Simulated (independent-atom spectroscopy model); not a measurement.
## Photoelectron survey of Dy₅Sb₃

Material: Dy₅Sb₃, density 8.861 g/cm³ (from a DFT-relaxed cell). Simulated survey. Each area is atoms × Dirac-Hartree-Slater cross section × dipole angular factor (unpolarised light) × TPP-2M mean free path, with flat transmission and tabulated elemental binding energies, so there are no chemical shifts. The TPP-2M gap parameter is set to 0, which shortens the paths if the solid is an insulator. At this photon energy non-dipole terms are ignored and TPP-2M is extrapolated. Listed are full shells bound by more than 14 eV, with kinetic energy above 150 eV and area above 1 % of the strongest (a doublet is listed only if both partners pass the cuts on binding and kinetic energy, and then whole if its stronger partner passes 1 %); Auger lines and the 2s levels of N, O and F are left out, and shallow levels are bands in real solids.

Conditions: photon energy 2984.3 eV, 45° between source and analyser.

| binding energy (eV) | assignment | relative intensity |
| --- | --- | --- |
| 26.3 | Dy 5p | 4.2 |
| 32.1 | Sb 4d5/2 | 3.0 |
| 33.3 | Sb 4d3/2 | 2.1 |
| 49.9 | Dy 5s | 1.5 |
| 95.6 | Sb 4p | 7.6 |
| 153.2 | Sb 4s | 2.4 |
| 153.6 | Dy 4d | 39.3 |
| 293.2 | Dy 4p3/2 | 19.7 |
| 333.5 | Dy 4p1/2 | 10.1 |
| 414.2 | Dy 4s | 7.8 |
| 528.2 | Sb 3d5/2 | 19.9 |
| 537.5 | Sb 3d3/2 | 13.9 |
| 766.4 | Sb 3p3/2 | 22.3 |
| 812.7 | Sb 3p1/2 | 11.6 |
| 940.0 | Sb 3s | 8.5 |
| 1292.0 | Dy 3d5/2 | 100.0 |
| 1333.0 | Dy 3d3/2 | 70.2 |
| 1676.0 | Dy 3p3/2 | 51.2 |
| 1842.0 | Dy 3p1/2 | 22.4 |
| 2047.0 | Dy 3s | 12.7 |
